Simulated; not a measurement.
Level of theory: DFT, PBE, scalar-relativistic, collinear spin; plane waves to 420 eV with PAW datasets, 10×10×10 k-mesh, Gaussian smearing of 0.05 eV. The datasets are the program's generated set soft_2.

A crystal of composition XSe, relaxed at this level of theory, gives this pattern between 10° and 80°.

Cu Kα1 powder pattern (kinematic, no thermal factors).
```tsv
2θ (°)	relative intensity
24.62	30
35.10	100
43.35	10
50.49	18
56.96	13
62.98	38
74.19	12
79.54	7
```

Problem. Which lattice and cell does the pattern come from?

Solution. Cubic, space group Pm-3m (No. 221), a = 3.612 Å, b = 3.612 Å, c = 3.612 Å, α = 90.00°, β = 90.00°, γ = 90.00°. The line positions fix the lattice at most, not the space group, and lines under 1 % of the strongest aren't listed; this is the group of the computed cell.

A compound XSe has these computed properties.

```
Band gap                                     : zero (metallic)
Density of states at the Fermi level         : about 1 states/(eV·atom)
Magnetic state                               : ferromagnetic
Site spin moments                            : X 6.96 μB
Spin moment of the cell                      : 7.49 μB
Bader charges                                : X 1.18; Se -1.18 e
f electrons (orthogonalised atomic orbitals) : X 7.21
```

Sites: X on 1a, Se on 1b.

Problem. Which element is X?
A. Ra
B. Ac
C. Th
D. Cm

Solution. D. X is Cm, so the compound is CmSe.

This is a trial structure: such lanthanide and actinide compounds mostly take the rock-salt structure.

Without a U the 5f levels of Cm lie too near the Fermi level, so their share of the states there, and what hangs on it, is overstated. These numbers lack spin–orbit coupling. Site moments are of spin, integrated over atomic spheres.

Timing: the run behind this (2 atoms in its input, 2 SCF iterations) took 29 s of wall time on 2 threads (processor not recorded). The program was a development build.
